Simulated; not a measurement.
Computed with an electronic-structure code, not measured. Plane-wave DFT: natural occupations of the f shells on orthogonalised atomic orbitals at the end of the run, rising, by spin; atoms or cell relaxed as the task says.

```
cell
1.0
     7.2202    0.0000    0.0000
     0.0000    7.2202    0.0000
     0.0000    0.0000    7.2202
Eu Ge Pd
3 9 3
Direct
  0.2930 0.5104 0.4328
  0.0122 0.5018 0.9006
  0.3889 0.0943 0.4927
  0.0431 0.1386 0.2039
  0.8041 0.7852 0.5705
  0.4208 0.7542 0.7459
  0.3592 0.2467 0.0379
  0.7714 0.4384 0.3767
  0.7337 0.7988 0.1748
  0.6051 0.4051 0.7148
  0.7486 0.0779 0.8373
  0.3420 0.8005 0.1187
  0.9130 0.1493 0.5459
  0.6989 0.1866 0.1698
  0.0881 0.8124 0.3541
```

Starting moments (μB): Eu number 1 7.43, Eu number 2 7.43, Eu number 3 7.43; others 0.

- cell charge: 0 e
- spin: collinear
- scf start: atoms
- lower state search: off
- functional: PBE
- wave cutoff: 420 eV
- k mesh: 1, 1, 1
- k shift: 0, 0, 0 mesh steps
- gaussian smearing: 0.05 eV
- task: relax cell and atoms

Results:

```json
{"shell atom": "1", "shell element": "Eu", "shell spin": "up", "shell occupation 1 (e)": "0.92", "shell occupation 2 (e)": "0.95", "shell occupation 3 (e)": "0.97", "shell occupation 4 (e)": "0.99", "shell occupation 5 (e)": "0.99", "shell occupation 6 (e)": "1", "shell occupation 7 (e)": "1"}
{"shell atom": "1", "shell element": "Eu", "shell spin": "down", "shell occupation 1 (e)": "0", "shell occupation 2 (e)": "0", "shell occupation 3 (e)": "0", "shell occupation 4 (e)": "0", "shell occupation 5 (e)": "0", "shell occupation 6 (e)": "0", "shell occupation 7 (e)": "0.01"}
{"shell atom": "2", "shell element": "Eu", "shell spin": "up", "shell occupation 1 (e)": "0.84", "shell occupation 2 (e)": "0.95", "shell occupation 3 (e)": "0.98", "shell occupation 4 (e)": "0.99", "shell occupation 5 (e)": "0.99", "shell occupation 6 (e)": "0.99", "shell occupation 7 (e)": "1"}
{"shell atom": "2", "shell element": "Eu", "shell spin": "down", "shell occupation 1 (e)": "0", "shell occupation 2 (e)": "0", "shell occupation 3 (e)": "0", "shell occupation 4 (e)": "0.01", "shell occupation 5 (e)": "0.01", "shell occupation 6 (e)": "0.01", "shell occupation 7 (e)": "0.01"}
{"shell atom": "3", "shell element": "Eu", "shell spin": "up", "shell occupation 1 (e)": "0.83", "shell occupation 2 (e)": "0.94", "shell occupation 3 (e)": "0.98", "shell occupation 4 (e)": "0.99", "shell occupation 5 (e)": "0.99", "shell occupation 6 (e)": "0.99", "shell occupation 7 (e)": "1"}
{"shell atom": "3", "shell element": "Eu", "shell spin": "down", "shell occupation 1 (e)": "0", "shell occupation 2 (e)": "0", "shell occupation 3 (e)": "0", "shell occupation 4 (e)": "0", "shell occupation 5 (e)": "0.01", "shell occupation 6 (e)": "0.01", "shell occupation 7 (e)": "0.01"}
```

Caveats: 4f shell without a U, which puts 4f levels too near the Fermi level; coarse k mesh; occupations loosely converged; open f or d shells may hold a state above the lowest.

Of two timed runs behind this (PBE cell relaxation; inputs of 5 to 15 atoms), the shorter needed 86 s of wall time and the longer 2.2 min, on 8 threads of Arm Neoverse V1. Launch command: `dft run input.yaml --threads 8 --pin off --max-ram 14336MiB --backend cpu --events-out ev --progress --plain --runs-dir out`. The hosts were shared with other jobs. The program was a development build.
